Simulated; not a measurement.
# Ac₂TeO₂ (Ce2O2S-type structure)

Method: r²SCAN, scalar-relativistic; no spin polarisation; PAW, 600 eV, 6×6×4 k-mesh, Gaussian smearing of 0.05 eV; PAW files: the program's generated set soft_2.

```
CELL_PARAMETERS angstrom
4.30462 0.00000 0.00000
-2.15231 3.72791 0.00000
0.00000 0.00000 7.83667
ATOMIC_POSITIONS crystal
Ac 0.33333 0.66667 0.30012
Ac 0.66667 0.33333 0.69988
O 0.33333 0.66667 0.61633
O 0.66667 0.33333 0.38367
Te 0.00000 0.00000 0.00000
```

The start was a prototype's sites filled with these elements, not a measured cell.

The cell above was scaled in volume, and shape and atoms were relaxed at each volume within its symmetry. Energies are counted from the cell above.

Cell and atoms are those of this level's equilibrium.

| V (Å³/atom) | ΔE (meV/atom) | P from the stress (GPa) |
| --- | --- | --- |
| 24.145 | 9.82 | 3.39 |
| 24.648 | 2.16 | 1.54 |
| 25.151 | 0.00 | -0.13 |
| 25.654 | 2.74 | -1.60 |
| 26.157 | 9.83 | -2.90 |
| 26.912 | 27.52 | -4.56 |

**Question.** Do the energies and the pressures agree? Compare −ΔE/ΔV between neighbouring points (1 meV/Å³ = 0.1602 GPa) with the mean of their pressures.

**Answer.** 
| interval (Å³/atom) | −ΔE/ΔV (GPa) | mean P (GPa) |
| --- | --- | --- |
| 24.15 to 24.65 | 2.4 | 2.5 |
| 24.65 to 25.15 | 0.7 | 0.7 |
| 25.15 to 25.65 | -0.9 | -0.9 |
| 25.65 to 26.16 | -2.3 | -2.2 |
| 26.16 to 26.91 | -3.8 | -3.7 |
They differ by 0.03 GPa at most.

**Question.** What do the two routes give for V0, B0 and B0′?

**Answer.** A third-order Birch–Murnaghan fit of the energies: V0 = 25.11 Å³/atom, B0 = 78 GPa, B0′ = 5.0. A polynomial of P in ln V, with B = −dP/d ln V at P = 0: V0 = 25.11 Å³/atom, B0 = 79 GPa, B0′ = 4.9.

B0·V0 = 78.4 GPa × 25.11 Å³ = 12.29 eV/atom sets the scale: near the minimum ΔE ≈ ½ B0 V0 x², with x = V/V0 − 1, and a pressure of 0.8 GPa squeezes the volume by about 1 %. At the ends of the curve: x = −3.8 % predicts 9.1 meV/atom and the run gives 9.8; x = +7.2 % predicts 31.6 meV/atom and the run gives 27.5. Compression costs more and expansion less than the parabola says, since the crystal stiffens as it shrinks; B0′ measures that.

 Spin–orbit coupling, which matters for such heavy elements, is left out.

Wall time of the runs with 5 atoms in the input, where recorded: r2SCAN single point, 38 s; r2SCAN fixed-volume relaxation (5 runs), 52 to 80 s each. They ran on 8 threads (processor not recorded). The times give a sense of scale, and aren't a controlled comparison. The program was a development build.
